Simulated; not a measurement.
## Run, Mn₂NiO₄

Input file of the program:

```yaml
crystal:
  lattice:
    - [0.0, 3.9094135, 3.9094135]
    - [3.9094135, 0.0, 3.9094135]
    - [3.9094135, 3.9094135, 0.0]
  atoms:
    - { symbol: Ni, position: [0.125, 0.125, 0.125] }
    - { symbol: Ni, position: [0.875, 0.875, 0.875] }
    - { symbol: Mn, position: [0.5, 0.5, 0.5] }
    - { symbol: Mn, position: [0.0, 0.5, 0.5] }
    - { symbol: Mn, position: [0.5, 0.5, 0.0] }
    - { symbol: Mn, position: [0.5, 0.0, 0.5] }
    - { symbol: O, position: [0.2637, 0.2637, 0.2637] }
    - { symbol: O, position: [0.2911, 0.7363, 0.7363] }
    - { symbol: O, position: [0.2637, 0.2637, 0.7089] }
    - { symbol: O, position: [0.7363, 0.2911, 0.7363] }
    - { symbol: O, position: [0.7089, 0.2637, 0.2637] }
    - { symbol: O, position: [0.7363, 0.7363, 0.7363] }
    - { symbol: O, position: [0.2637, 0.7089, 0.2637] }
    - { symbol: O, position: [0.7363, 0.7363, 0.2911] }
  symmetry: { tolerance: 0.0003 }
kpoints:
  mp_grid: { grid: [8, 8, 8], shift: [0, 0, 0] }
  band_path:
    path:
      - [0.0, 0.0, 0.0]
      - [0.5, 0.0, 0.5]
      - [0.625, 0.25, 0.625]
      - [0.375, 0.375, 0.75]
      - [0.0, 0.0, 0.0]
      - [0.5, 0.5, 0.5]
      - [0.5, 0.25, 0.75]
      - [0.5, 0.0, 0.5]
    npoints: 8
magnetization:
  spin_polarized: false
scf:
  occupations: { method: gaussian, width: 0.0691 }
  lower_state_search: "off"
  max_iter: 200
hamiltonian:
  pseudopotentials: { kind: paw }
  xc: r2scan
basis:
  ecutwfc: 500
  fft_grid_basis: typed
output:
  forces: true
  stress: true
  eigenvalues: true
  bader: true
  populations: true
  elf: true
  write_potential: true
  volumetric_format: npy
  dos:
    e_range: [-12, 8]
    de: 0.05
    projected: { site_lists: { Mn: [Mn], Ni: [Ni], O: [O] } }
checkpoint:
  read: saved_state
```

The saved state is an earlier solution for the same cell, perhaps on another mesh. 

Excerpt of what it printed:

```
Pseudopotentials: kind: paw
Pseudopotential: Ni, paw, valence charge 18, recommended cutoff 500 eV (meta_gga), Ni.paw
Pseudopotential: Mn, paw, valence charge 15, recommended cutoff 500 eV (meta_gga), Mn.paw
Pseudopotential: O, paw, valence charge 6, recommended cutoff 500 eV (meta_gga), O.paw
Functional definition: r2SCAN
  exchange = r2scan_x(k0 = k0, k1 = k1, a1 = a1)
  correlation = r2scan_c
Crystal: 14 atoms, lattice volume = 119.499 Å³
Basis set: ecut = 500 eV, 3071 PW (Γ), exchange–correlation on 180×180×180 points (64 copies of the dense FFT grid, shifted against one another)
Bands: 87, of which v1, the nominal top of the filled ones, is band 72 counted from 1 (71 counted from 0)
Symmetry: 48 space group operations
Space group: Fd-3m (ITA 227), of the structure as read, at distance tolerance 1.5e-3 Å
k-points: 29 of 512
Initial density: read from a saved state, or passed on in memory by an earlier SCF of this step, an earlier step, the calling program or the single point that the run made first
Functional: x = r2scan, c = r2scan; τ floored in thin density (d = 2e-4 eV/Å³)
SCF iter   1: F=-31850.2951 eV  Δρ=5.71e-3  dr2=9.84e-3  dr2_τ=4.45e-2
SCF iter   2: F=-31849.9868 eV  Δρ=1.68e-2  dr2=3.42e-1  dr2_τ=3.80e-3  recentre
SCF iter   3: F=-31850.2957 eV  Δρ=5.11e-3  dr2=9.57e-3  dr2_τ=3.64e-3
SCF iter   4: F=-31850.3027 eV  Δρ=3.84e-3  dr2=1.58e-3  dr2_τ=2.88e-3
SCF iter   5: F=-31850.3029 eV  Δρ=2.53e-3  dr2=7.59e-4  dr2_τ=1.29e-3
SCF iter   6: F=-31850.3030 eV  Δρ=3.61e-4  dr2=1.76e-4  dr2_τ=5.58e-6
SCF iter   7: F=-31850.3029 eV  Δρ=4.50e-4  dr2=2.94e-4  dr2_τ=2.94e-6
SCF iter   8: F=-31850.3031 eV  Δρ=9.35e-5  dr2=5.40e-6  dr2_τ=9.90e-7
SCF iter   9: F=-31850.3033 eV  Δρ=7.39e-5  dr2=5.48e-6  dr2_τ=1.10e-7
SCF iter  10: F=-31850.3033 eV  Δρ=6.94e-5  dr2=5.30e-6  dr2_τ=3.61e-8
SCF iter  11: F=-31850.3033 eV  Δρ=7.82e-5  dr2=7.67e-6  dr2_τ=5.25e-8
SCF iter  12: F=-31850.3033 eV  Δρ=1.57e-5  dr2=3.16e-7  dr2_τ=2.57e-9
SCF iter  13: F=-31850.3033 eV  Δρ=2.02e-6  dr2=3.59e-9  dr2_τ=6.29e-11
Free energy (F): -31850.3033 eV
Harris-Foulkes:  -31850.3033 eV  (|F-HF|=2.31e-9)
Internal energy: -31850.2509 eV  (E = F + TS)
E sigma→0 (E₀):  -31850.2771 eV
Entropy (-TS):   -0.0524 eV (-3.742 meV/atom)
Fermi energy:    15.1060 eV
--- Per-component energies (eV) ---
  E_band       = -1616.5470
  E_kinetic    = 3225.8351
  E_local      = -17896.1900  (includes V_loc(G=0)·N_el)
  E_nonlocal   = 2648.7826
  E_hartree    = 7346.4460
  E_xc         = -1189.1815
  E_vxc        = -1728.9638  (∫ρ·V_xc dr)
  E_paw        = -9808.9801  (= ΣΔE_a)
  E_vpaw       = -2671.2073  (= ΣTr[D̂ρ^β])
  E_aug_tail   = 0.0092  (compensation charges beyond the density's cutoff)
  E_vtau       = 112.2915  (kinetic-family band-sum trace: ∫τ·v_τ [+ j·A + Jᵃ·Aᵃ] dr)
  E_ewald      = -16174.9844
  E_core_change = -1.9878  (= ΣΔE_core)
  E_smearing   = -0.0524  (= −TS)
--- Forces (eV/Å), atoms counted from 1 ---
  atom   1  Ni     0.0000     0.0000     0.0000
  atom   2  Ni     0.0000     0.0000     0.0000
  atom   3  Mn     0.0000     0.0000     0.0000
  atom   4  Mn     0.0000     0.0000     0.0000
  atom   5  Mn     0.0000     0.0000     0.0000
  atom   6  Mn     0.0000     0.0000     0.0000
  atom   7  O     -1.0242    -1.0242    -1.0242
  atom   8  O      1.0242    -1.0242    -1.0242
  atom   9  O      1.0242     1.0242    -1.0242
  atom  10  O     -1.0242     1.0242    -1.0242
  atom  11  O     -1.0242     1.0242     1.0242
  atom  12  O      1.0242     1.0242     1.0242
  atom  13  O      1.0242    -1.0242     1.0242
  atom  14  O     -1.0242    -1.0242     1.0242
--- Stress (GPa, compression-positive) ---
       27.7618       0.0000       0.0000
        0.0000      27.7618       0.0000
        0.0000       0.0000      27.7618
  P = ⅓ Tr σ = 27.7618 GPa (277.618 kbar)
--- Löwdin populations: 14 sites ---
  site symbol       q [e]
     0     Ni     17.0418
     1     Ni     17.0418
     2     Mn     13.9779
     3     Mn     13.9779
     4     Mn     13.9779
     5     Mn     13.9779
     6      O      6.6809
     7      O      6.6809
     8      O      6.6809
     9      O      6.6809
    10      O      6.6809
    11      O      6.6809
    12      O      6.6809
    13      O      6.6809
  spilling = 0.0039 (of n_electrons = 144.0000)
--- Bader charges: 14 sites ---
  site symbol  charge [e]  shift [e]
     0     Ni      1.0469     0.0097
     1     Ni      1.0469     0.0097
     2     Mn      1.6643     0.0123
     3     Mn      1.6643     0.0123
     4     Mn      1.6643     0.0123
     5     Mn      1.6643     0.0123
     6      O     -1.0938     0.0086
     7      O     -1.0939     0.0086
     8      O     -1.0938     0.0086
     9      O     -1.0939     0.0086
    10      O     -1.0938     0.0086
    11      O     -1.0939     0.0086
    12      O     -1.0938     0.0086
    13      O     -1.0939     0.0086
```

Origin: a known structure type with other elements, at an estimated volume, so it need not be a known compound. Caveats: no spin polarisation, so a magnetic state may lie lower; atoms or cell far from equilibrium.

Cost: the run behind this (14 atoms in its input) took 4.3 min of wall time on one thread (processor not recorded). The program was a development build.
